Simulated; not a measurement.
**Settings compared: Y2IrO2**

Run with:

```bash
dft run input.yaml --threads 1 --pin off --max-ram 2560MiB --backend cpu --events-out ev --progress --plain --runs-dir out
```

Input:

```yaml
crystal:
  lattice:
    - [0.0, 3.295524, 0.0]
    - [4.844495, 0.0, 0.0]
    - [2.422247, 1.647762, -5.065323]
  atoms:
    - { symbol: "Y", position: [0.32, 0.32, 0.36] }
    - { symbol: "Y", position: [0.68, 0.68, 0.64] }
    - { symbol: O, position: [0.36, 0.86, 0.28] }
    - { symbol: O, position: [0.64, 0.14, 0.72] }
    - { symbol: Ir, position: [0.0, 0.0, 0.0] }
  symmetry: { tolerance: 0.0003 }
kpoints:
  mp_grid: { grid: [6, 6, 6], shift: [0, 0, 0] }
magnetization:
  spin_polarized: false
scf:
  occupations: { method: fermi_dirac, width: 0.0297 }
hamiltonian:
  pseudopotentials: { kind: paw }
  xc: r2scan
basis:
  ecutwfc: 500
output:
  forces: true
  stress: true
  eigenvalues: true
```

Origin of the cell: a known structure type with other elements, at an estimated volume, so it need not be a known compound.

Output of this run (shortened):

```
Pseudopotentials: kind: paw
Pseudopotential: Y, paw, valence charge 11, recommended cutoff 500 eV (meta_gga), Y.paw
Pseudopotential: O, paw, valence charge 6, recommended cutoff 500 eV (meta_gga), O.paw
Pseudopotential: Ir, paw, valence charge 17, recommended cutoff 500 eV (meta_gga), Ir.paw
Functional definition: r2SCAN
  exchange = r2scan_x(k0 = k0, k1 = k1, a1 = a1)
  correlation = r2scan_c
Crystal: 5 atoms, lattice volume = 80.869 Å³
Basis set: ecut = 500 eV, 2065 PW (Γ), exchange–correlation on 100×144×180 points (64 copies of the dense FFT grid, shifted against one another)
Bands: 31, of which v1, the nominal top of the filled ones, is band 26 counted from 1 (25 counted from 0)
Symmetry: 8 space group operations
[… 11 lines left out …]
Initial density: superposition of atomic densities (neutral atoms: chi_scale 0, normalization atom), corrected by the library's trained network
Functional: x = r2scan, c = r2scan; τ floored in thin density (d = 2e-4 eV/Å³)
SCF iter   1: F=—  HF=-20806.831046 eV  Δρ=1.44e-2  dr2=2.52e-1  dr2_τ=2.05e-1
SCF iter   2: F=—  HF=-20807.005144 eV  Δρ=9.81e-3  dr2=5.42e-2  dr2_τ=1.43e-2  defer=6
SCF iter   3: F=—  HF=-20807.004468 eV  Δρ=4.67e-3  dr2=1.59e-2  dr2_τ=3.17e-3  defer=6
SCF iter   4: F=—  HF=-20807.004870 eV  Δρ=1.46e-3  dr2=2.25e-3  dr2_τ=2.30e-4  defer=6
SCF iter   5: F=—  HF=-20807.005090 eV  Δρ=5.90e-4  dr2=4.24e-4  dr2_τ=8.05e-6  defer=6
SCF iter   6: F=—  HF=-20807.005116 eV  Δρ=1.83e-4  dr2=2.19e-5  dr2_τ=2.66e-6  defer=6
SCF iter   7: F=—  HF=-20807.005113 eV  Δρ=6.04e-5  dr2=3.16e-6  dr2_τ=1.86e-7  defer=6
SCF iter   8: F=—  HF=-20807.005114 eV  Δρ=2.05e-5  dr2=4.17e-7  dr2_τ=3.02e-8  defer=6
SCF iter   9: F=-20807.005114 eV  HF=-20807.005114 eV  Δρ=4.10e-6  dr2=3.61e-8  dr2_τ=1.15e-9
SCF 1 converged in 9 iterations: F = -20807.005114 eV  dr2 = 3.61e-8
SCF converged after 9 iterations
Free energy (F): -20807.005114 eV
Harris-Foulkes:  -20807.005114 eV  (|F-HF|=8.24e-9)
Internal energy: -20806.991269 eV  (E = F + TS)
E sigma→0 (E₀):  -20806.998191 eV
Entropy (-TS):   -0.013844 eV (-2.769 meV/atom)
Fermi energy:    14.736989 eV
--- Per-component energies (eV) ---
  E_band       = -416.528619
  E_kinetic    = 1587.287855
  E_local      = -3551.580305  (includes V_loc(G=0)·N_el)
  E_nonlocal   = 269.517816
  E_hartree    = 1310.370310
  E_xc         = -738.420665
  E_vxc        = -988.566633  (∫ρ·V_xc dr)
  E_paw        = -15252.545502  (= ΣΔE_a)
  E_vpaw       = -412.133176  (= ΣTr[D̂ρ^β])
  E_aug_tail   = 0.002068  (compensation charges beyond the density's cutoff)
  E_vtau       = 58.204162  (kinetic-family band-sum trace: ∫τ·v_τ [+ j·A + Jᵃ·Aᵃ] dr)
  E_ewald      = -4430.934164
  E_core_change = -0.688682  (= ΣΔE_core)
  E_smearing   = -0.013844  (= −TS)
  Σ components = -20807.005114   (vs F -20807.005114, Δ=0.00e0)
--- Forces (eV/Å), atoms counted from 1 ---
  atom   1  Y      0.000000    -0.000000     1.569014
  atom   2  Y     -0.000000     0.000000    -1.569014
  atom   3  O     -0.000000     0.000000    -0.472239
  atom   4  O      0.000000    -0.000000     0.472239
  atom   5  Ir     0.000000     0.000000     0.000000
  max |Σ_I F_I| component: 1.67e-16 eV/Å
--- Stress (GPa, compression-positive) ---
      -10.517859      -0.000000      -0.000000
       -0.000000       6.814491       0.000000
       -0.000000       0.000000     -16.971105
  P = ⅓ Tr σ = -6.8915 GPa (-68.915 kbar)
```

The same input was run again with these changes:

1. `magnetization` { spin_polarized: false } → { spin_polarized: true } (starts: random); typed moments: Y1 -1, Y2 -2, O3 -1, O4 0.5, Ir5 4
2. `scf.n_extra_bands` default → 2; `scf.convergence.dr2_threshold` default → 0.0001
3. `scf.occupations.method` fermi_dirac → cold; `scf.occupations.width` 0.0297 → 0.1; `scf.convergence.dr2_threshold` default → 1.0e-09
4. `scf.occupations` { method: fermi_dirac, width: 0.0297 } → { method: fixed }; `scf.max_iter` default → 50

```json
{"run": "base", "end": "converged", "SCF iterations": "9", "P (GPa)": "-6.89", "max force component (eV/Å)": "1.569", "gap on mesh (eV)": "–", "moment (μB)": "–", "ΔE(σ→0) (meV/atom)": "0"}
{"run": "1", "end": "converged", "SCF iterations": "24", "P (GPa)": "-6.35", "max force component (eV/Å)": "1.572", "gap on mesh (eV)": "none", "moment (μB)": "0.63", "ΔE(σ→0) (meV/atom)": "-6.45"}
{"run": "2", "end": "converged", "SCF iterations": "6", "P (GPa)": "-6.90", "max force component (eV/Å)": "1.569", "gap on mesh (eV)": "–", "moment (μB)": "–", "ΔE(σ→0) (meV/atom)": "0.00"}
{"run": "3", "end": "converged", "SCF iterations": "11", "P (GPa)": "-6.95", "max force component (eV/Å)": "1.562", "gap on mesh (eV)": "–", "moment (μB)": "–", "ΔE(σ→0) (meV/atom)": "0.22"}
{"run": "4", "end": "input refused", "SCF iterations": "0", "P (GPa)": "–", "max force component (eV/Å)": "–", "gap on mesh (eV)": "–", "moment (μB)": "–", "ΔE(σ→0) (meV/atom)": "–"}
```

Energies are compared only where functional, datasets, charge and starting cell are the same.

Caveats of the base run: no moments, though an odd count or open d shells may carry them; no spin-orbit coupling, though heavy elements are present; the k mesh is coarse if the cell is a metal.

Run 1: a starting moment was lost; one start, so the magnetic state may not be the lowest; typed moments were cut to what the open shells hold.
Run 2: the SCF threshold is loose for forces.

The base run took 13 s of wall time on 1 CPU thread(s) of a shared host, from the program's own first density.
